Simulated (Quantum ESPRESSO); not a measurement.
# How field gradients follow strain in K(BH)$_{3}$ (Fm-3m)

```xyz
14
Lattice="0.0000 4.4499 4.4499 4.4499 0.0000 4.4499 4.4499 4.4499 0.0000" Properties=species:S:1:pos:R:3 pbc="T T T"
K      2.2250     2.2250     2.2250
K      6.6749     6.6749     6.6749
B      4.4499     7.6767     4.4499
B      4.4499     1.2232     4.4499
B      1.2232     4.4499     4.4499
B      7.6767     4.4499     4.4499
B      4.4499     4.4499     7.6767
B      4.4499     4.4499     1.2232
H      4.4499     4.4499     6.4689
H      4.4499     4.4499     2.4309
H      6.4689     4.4499     4.4499
H      2.4309     4.4499     4.4499
H      4.4499     6.4689     4.4499
H      4.4499     2.4309     4.4499
```
Geometry: a computed entry of the Materials Project; it was not checked against measured cells. It is K(BH)3 in Fm-3m; whether this form has been observed was not checked. Stability against distortions was not tested.

Isotropic strain: all lattice vectors are scaled together, so the volume changes by about three times as much; fractional positions kept.

Method: field gradients by a PBE PAW density (pw.x of a modified build of Quantum ESPRESSO, JTH datasets) with the all-electron reconstruction of Petrilli and co-workers, 30 Ha, k-mesh 5×5×5 through Γ. Values are those of the named site's first atom. Cores are frozen. Against all-electron runs on small test molecules, this scheme's |Vzz| missed by +10 % on K, +19 % on B, −3 to +1 % on H.

Unchanged cell: Vzz H (a.u.) = 0.192.

**Question.** How do these values move along the path (lattice scale factor: 0.98, 0.99, 1.01, 1.02)?

**Answer.** 
| lattice scale factor | Vzz H (a.u.) |
|---|---|
| 0.98 | 0.215 |
| 0.99 | 0.203 |
| 1 | 0.192 |
| 1.01 | 0.181 |
| 1.02 | 0.171 |
